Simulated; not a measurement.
Here is the system:

HfGe$_{2}$:
```cif
data_Ge8Hf4
_chemical_formula_sum 'Hf4 Ge8'
_space_group_name_H-M_alt 'Cmcm'
_space_group_IT_number 63
_space_group_name_Hall '-C 2c 2'
_cell_length_a 3.83394
_cell_length_b 14.96851
_cell_length_c 3.79410
_cell_angle_alpha 90.000
_cell_angle_beta 90.000
_cell_angle_gamma 90.000
loop_
_atom_site_label
_atom_site_type_symbol
_atom_site_symmetry_multiplicity
_atom_site_Wyckoff_symbol
_atom_site_fract_x
_atom_site_fract_y
_atom_site_fract_z
_atom_site_occupancy
Hf1 Hf 4 c 0.00000 0.10482 0.75000 1
Ge1 Ge 4 c 0.00000 0.56120 0.25000 1
Ge2 Ge 4 c 0.00000 0.25028 0.25000 1
```
(The calculation used a cell of 6 atoms; values per cell refer to that cell.)

This is the PBE-relaxed structure.

Q: All from the unnamed program at the PBE level (PAW), unless another level is named. Predict the electronic character.

A: metallic (no gap).

Q: Predict the density of states at the Fermi level.

A: 0.22 states/eV per atom (mean over ±0.08 eV).

Q: What about the formation energy from the elements (no fitted shifts)?

A: -467 meV/atom.

The first step of the workflow began from a Materials Project structure, measured or hypothetical; the Crystallography Open Database files this formula in space group No. 63, but the cells were not matched. Whether it is the stable phase at ambient conditions was not checked. Symmetry was held in the PBE relaxation; whether a distortion lowers the energy is not shown. No spin polarisation was allowed. The references are the lowest solids computed at this level, not always the standard phases. Spin–orbit coupling is left out wherever it is not named.

Potentials: the earlier of the program's two PAW sets.
